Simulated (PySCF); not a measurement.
# What different calculations give for C5H6O (SMILES C=C1C=COC1)

```
quantity                         value                 level  conditions
--------------------------  ----------  --------------------  ----------
dipole moment                   0.30 D   HF/def2-TZVP, PySCF         [1]
dipole moment                   0.14 D  PBE/def2-TZVP, PySCF         [1]
highest occupied level        -8.06 eV   HF/def2-TZVP, PySCF         [1]
highest occupied level        -4.83 eV  PBE/def2-TZVP, PySCF         [1]
mean static polarisability  62.3 bohr³   HF/def2-TZVP, PySCF         [1]
mean static polarisability  64.9 bohr³  PBE/def2-TZVP, PySCF         [1]
orbital gap                   11.13 eV   HF/def2-TZVP, PySCF         [1]
orbital gap                    3.37 eV  PBE/def2-TZVP, PySCF         [1]
```

[1] gas phase, geometry B3LYP-D3(BJ)/def2-SVP.

Each value carries the errors of the level beside it; levels differ from row to row.
